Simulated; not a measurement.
# CsRuN₂ under strains and displacements

All numbers below come from DFT PBE, scalar-relativistic, plane waves, PAW.

Settings: cutoff 420 eV, Γ-centred mesh 8×8×8 on the computed 8-atom cell, Gaussian smearing of 0.10 eV; no spin polarisation.

Reference cell:

```
CELL_PARAMETERS angstrom
0.00000 4.31947 4.31947
4.31947 0.00000 4.31947
4.31947 4.31947 0.00000
ATOMIC_POSITIONS crystal
Cs 0.25000 0.25000 0.25000
Cs 0.00000 0.00000 0.00000
Ru 0.75000 0.75000 0.75000
Ru 0.50000 0.50000 0.50000
N 0.62500 0.62500 0.12500
N 0.62500 0.62500 0.62500
N 0.12500 0.62500 0.62500
N 0.62500 0.12500 0.62500
```

Each variant moves atoms of this cell by the vectors given, if any (Å), and then applies a symmetric strain (tensor components, Cartesian axes). The reference cell isn't relaxed at this level. Energies are per atom at zero smearing, counted from the lowest variant. Pressure is positive in compression.

1. strain (xx yy zz yz xz xy, %) 3.31 3.31 3.31 0.00 0.00 0.00
2. strain (xx yy zz yz xz xy, %) -0.79 -0.79 -0.79 0.00 0.00 0.00
3. strain (xx yy zz yz xz xy, %) -3.44 -3.44 -3.44 0.00 0.00 0.00

```json
{"variant": "1", "ΔE (meV/atom)": "70.8", "P (GPa)": "-8.94", "space group": "Fd-3m"}
{"variant": "2", "ΔE (meV/atom)": "0.0", "P (GPa)": "1.21", "space group": "Fd-3m"}
{"variant": "3", "ΔE (meV/atom)": "59.4", "P (GPa)": "11.94", "space group": "Fd-3m"}
```

Cost: 3 runs of about 0.71 core-minutes in all, on Intel Xeon Processor @ 2.70GHz (shared hosts).